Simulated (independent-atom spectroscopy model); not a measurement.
## Photoelectron survey of La₂MgCu₂

Material: La₂MgCu₂, density 5.733 g/cm³ (from a cell in the Crystallography Open Database). Simulated survey. Each area is atoms × Dirac-Hartree-Slater cross section × dipole angular factor (unpolarised light) × TPP-2M mean free path, with flat transmission and tabulated elemental binding energies, so there are no chemical shifts. The TPP-2M gap parameter is set to 0, which shortens the paths if the solid is an insulator. Listed are full shells bound by more than 14 eV, with kinetic energy above 150 eV and area above 1 % of the strongest (a doublet is listed only if both partners pass the cuts on binding and kinetic energy, and then whole if its stronger partner passes 1 %); Auger lines and the 2s levels of N, O and F are left out, and shallow levels are bands in real solids.

Conditions: photon energy 1486.7 eV, 90° between source and analyser.

| binding energy (eV) | assignment | relative intensity |
| --- | --- | --- |
| 16.8 | La 5p3/2 | 3.5 |
| 19.3 | La 5p1/2 | 1.7 |
| 34.3 | La 5s | 1.8 |
| 49.3 | Mg 2p | 1.0 |
| 75.1 | Cu 3p3/2 | 11.6 |
| 77.3 | Cu 3p1/2 | 6.0 |
| 88.6 | Mg 2s | 2.2 |
| 102.5 | La 4d5/2 | 25.7 |
| 105.3 | La 4d3/2 | 17.9 |
| 122.5 | Cu 3s | 7.2 |
| 196.0 | La 4p3/2 | 19.6 |
| 205.8 | La 4p1/2 | 9.4 |
| 274.7 | La 4s | 8.1 |
| 836.0 | La 3d5/2 | 100.0 |
| 853.0 | La 3d3/2 | 67.5 |
| 932.7 | Cu 2p3/2 | 57.7 |
| 952.3 | Cu 2p1/2 | 28.9 |
| 1096.7 | Cu 2s | 16.9 |
| 1128.0 | La 3p3/2 | 31.0 |
| 1209.0 | La 3p1/2 | 11.8 |
| 1303.0 | Mg 1s | 11.1 |
